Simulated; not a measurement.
Na$_{2}$S (anti-fluorite), relaxed and computed with several functionals (plane waves, PAW).

```tsv
functional	a (Å)	gap (eV)	B₀ by P(V) fit (GPa)
PBEsol	6.501	2.43	29.5
r²SCAN	6.511	3.09	30.7
PBE	6.568	2.45	28.1
HSE06	6.523	3.51	30.0
LDA	6.384	2.49	33.6
```

All cells were relaxed under the symmetry of their starts (and spin orders); stability against distortions was not tested throughout.

Potentials: the later of the program's two PAW sets.

The program is a plane-wave DFT code.
